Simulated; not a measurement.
Input file of a DFT run on RaRh with the program:

```yaml
crystal:
  lattice:
    - [3.9928373755, 0.0, 0.0]
    - [0.0, 3.9928373755, 0.0]
    - [0.0, 0.0, 3.9928373755]
  atoms:
    - { symbol: Ra, position: [0.0, 0.0, 0.0] }
    - { symbol: Rh, position: [0.5, 0.5, 0.5] }
basis:
  ecutwfc: 600
  ecutrho_ratio: 5
kpoints:
  mp_grid: { grid: [8, 8, 8] }
  band_path:
    path:
      - [[0.0, 0.0, 0.0], [0.0, 0.5, 0.0], [0.5, 0.5, 0.0], [0.0, 0.0, 0.0], [0.5, 0.5, 0.5], [0.0, 0.5, 0.0]]
      - [[0.5, 0.5, 0.5], [0.5, 0.5, 0.0]]
    npoints: 14
hamiltonian:
  xc: pbe
scf:
  occupations: { method: gaussian, width: 0.05 }
  n_extra_bands: 13
output:
  forces: true
  stress: true
  eigenvalues: true
  populations: true
  dos: { projected: true, de: 0.02, nscf_kmesh: { grid: [12, 12, 12] } }
  bader: true
```

This is a trial structure made by placing the elements on a prototype's sites, so it needn't be the stable form.

Problem. Predict the main results.

Solution. Pressure -3.4 GPa, gap on the mesh zero (metallic) (PBE, scalar-relativistic).

The output:

```
scf.n_extra_bands = 13 over 19 filled bands (N_el = 37.0): the run solves 32 bands
Pseudopotentials: kind: paw
Pseudopotential: Ra, paw, valence charge 20, recommended cutoff 540 eV (normal), Ra.paw
Pseudopotential: Rh, paw, valence charge 17, recommended cutoff 420 eV (normal), Rh.paw
Crystal: 2 atoms, lattice volume = 63.657 Å³
Basis set: ecut = 600 eV, 2103 PW (Γ), exchange–correlation on 72×72×72 points (8 copies of the dense FFT grid, shifted against one another)
Bands: 32, of which v1, the nominal top of the filled ones, is band 19 counted from 1 (18 counted from 0)
Symmetry: 48 space group operations
Space group: Pm-3m (ITA 221), of the structure as read, at distance tolerance 4.0e-5 Å
k-points: 35 of 512
Initial density: superposition of atomic densities (chi_scale 0.1, normalization cell, long waves kept (reshape's long-wave potential 0.00 eV rms))
Initial wavefunctions: pseudopotential atomic-orbital guess
Functional: x = pbe(κ = 0.804, μ = 0.21951), c = pbe(β = 0.06672)
```

SCF trace (energy estimate counted from the last row):
```
iteration   ΔE (eV)  density residual (eV)
        1    -9.725                 1.04e2
        2    -2.459                 2.48e1
        3    -0.109                4.33e-1
        4    -0.043                1.52e-1
        5  -3.5e-03                1.45e-2
        6   2.0e-05                4.98e-4
        7   1.1e-05                2.29e-5
        8     0.000                3.80e-6
        9     0.000                5.34e-7
       10     0.000                1.68e-8
```

```
SCF 1 converged in 10 iterations: F = -21760.430822 eV  dr2 = 1.68e-8
NSCF: frozen V_eff on 86 k-points
NSCF: frozen V_eff on 84 k-points
SCF converged after 10 iterations
Free energy (F): -21760.430822 eV
E sigma→0 (E₀):  -21760.429504 eV
Entropy (-TS):   -0.002637 eV (-1.318 meV/atom)
Fermi energy:    12.135906 eV
--- Forces (eV/Å), atoms counted from 1 ---
  atom   1  Ra     0.00000000     0.00000000     0.00000000
  atom   2  Rh     0.00000000     0.00000000     0.00000000
--- Stress (GPa, compression-positive) ---
       -3.412929       0.000000       0.000000
        0.000000      -3.412929       0.000000
        0.000000       0.000000      -3.412929
  P = ⅓ Tr σ = -3.4129 GPa (-34.129 kbar)
--- Löwdin populations: 2 sites ---
  site symbol       q [e]
     0     Ra     18.5985
     1     Rh     17.9099
--- Bader charges: 2 sites ---
  site symbol  charge [e]  shift [e]
     0     Ra      1.0471     0.0000
     1     Rh     -1.0471     0.0000
  estimated error of the sums over rays = 1.3e-4 e
```

It took of the order of 40 core-seconds on a shared host.

These numbers lack spin–orbit coupling.
